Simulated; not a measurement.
## TiB₄: competing structures

Level of theory: DFT PBE, scalar-relativistic, plane waves, PAW. All cells share a 420 eV cutoff and Γ-centred k meshes spaced at most about 0.3 Å⁻¹ (about 0.25 or finer for metals, 2π included). No spin polarisation.

Energies over the elements count from the elements' standard structures at the same level, with no fitted energy shifts.

These are static total energies at zero pressure. Larger cells and other orderings weren't all tried, so the list isn't exhaustive.

Invented guesses were relaxed alike, and ends that match in structure were merged. ΔE counts from the first row. Coordination counts B atoms around Ti (those within 1.25 times the shortest such distance or 1.15 times the sum of covalent radii; a plus sign parts nearer from farther groups). The ends were matched against large subsets of the Crystallography Open Database and the Materials Project, so a missing match doesn't prove that a structure is unreported.

```
#        reached from  type and space group  atoms  Å³/atom  coordination  ΔE (meV/atom)  gap on mesh (eV)  in databases
1         random cell      P6/mmm (No. 191)      5      8.1         Ti 12              0              0.00      no match
2         random cell      P4/mmm (No. 123)      5      8.5         Ti 16            412              0.00      no match
3         random cell       P-6m2 (No. 187)      5      9.3        Ti 2+6            602              0.00      no match
4   SnI4 type (P-43m)       P-43m (No. 215)      5     10.5          Ti 4           1479              0.00      no match
5  MnGa4 type (Im-3m)       Im-3m (No. 229)      5     12.0          Ti 8           1985              0.00      no match
6         random cell       Pm-3m (No. 221)      5     14.8          Ti 6           2959              0.00      no match
```

The lowest: Space group P6/mmm (No. 191), hexagonal, a = 3.037 Å, c = 5.046 Å. Around Ti lie 12 B at 2.34 Å; B has 3 B at 1.75 Å, 1 B at 1.94 Å and 3 Ti at 2.34 Å. Its energy over the elements is −0.45 eV/atom. A negative formation energy is needed for stability but isn't enough: competing phases decide. An observed structure of this formula, if there is one, may be missing.

```xyz
5
Lattice="3.0375 0.0000 0.0000 -1.5187 2.6305 0.0000 0.0000 0.0000 5.0461" Properties=species:S:1:pos:R:3 pbc="T T T"
Ti    0.0000    0.0000    0.0000
B     0.0000    1.7537    1.5520
B     1.5187    0.8768    1.5520
B     0.0000    1.7537    3.4941
B     1.5187    0.8768    3.4941
```

The second: Space group P4/mmm (No. 123), tetragonal, a = 4.028 Å, c = 2.615 Å. Ti has 16 B at 2.53 Å and 2 Ti at 2.62 Å; B is surrounded by 3 B at 1.62–1.70 Å, 1 B at 2.41 Å and 4 Ti at 2.53 Å. Counting B atoms around Ti, the first has Ti 12 and the second has Ti 16. The first and the second both hold B–B nets. Cells relaxed within their symmetry can be saddle points.

```
Ti B
1.0
     4.02776    0.00000    0.00000
     0.00000    4.02776    0.00000
     0.00000    0.00000    2.61524
Ti B
1 4
Direct
  0.00000 0.00000 0.50000
  0.20135 0.50000 0.00000
  0.79865 0.50000 0.00000
  0.50000 0.20135 0.00000
  0.50000 0.79865 0.00000
```

Some types were kept out of the candidates beforehand, so the set may lack a known form.
